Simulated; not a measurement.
Data:

CrClO:
```cif
data_Cl2Cr2O2
_chemical_formula_sum 'Cr2 Cl2 O2'
_space_group_name_H-M_alt 'P 1'
_space_group_IT_number 1
_cell_length_a 3.18320
_cell_length_b 3.85109
_cell_length_c 7.75714
_cell_angle_alpha 90.000
_cell_angle_beta 90.000
_cell_angle_gamma 90.000
loop_
_space_group_symop_operation_xyz
  'x, y, z'
loop_
_atom_site_label
_atom_site_type_symbol
_atom_site_fract_x
_atom_site_fract_y
_atom_site_fract_z
_atom_site_occupancy
Cr1 Cr 0.00000 0.00000 0.10828 1
Cr2 Cr 0.50000 0.50000 0.89172 1
Cl1 Cl 0.00000 0.50000 0.67395 1
Cl2 Cl 0.50000 0.00000 0.32605 1
O1 O 0.50000 0.00000 0.94663 1
O2 O 0.00000 0.50000 0.05337 1
```
The run is spin-polarised.

This is the r²SCAN+D4-relaxed structure.

Question: All from r²SCAN+D4 (plane waves, PAW), unless another level is named. Estimate the magnetic order.

Answer: ferromagnetic.

Question: Predict the Bader charges.

Answer: Cr +1.78, Cl -0.57, O -1.21 e.

Space group Pmmn. The first step of the workflow began from a Materials Project structure, measured or hypothetical; the Crystallography Open Database copy checked does not list it. Its standing as an ambient phase is unchecked. The r²SCAN+D4 relaxation kept the symmetry of its start; whether a distortion lowers the energy is not shown. The final state is ferromagnetic, chosen from 4 collinear starts compared on coarse meshes (ties went to the first, and starts can fall back to one state), not a proven ground state. Other orbital occupations within this spin state were not tried. No Hubbard U is applied.

Potentials: the later of the program's two PAW sets.
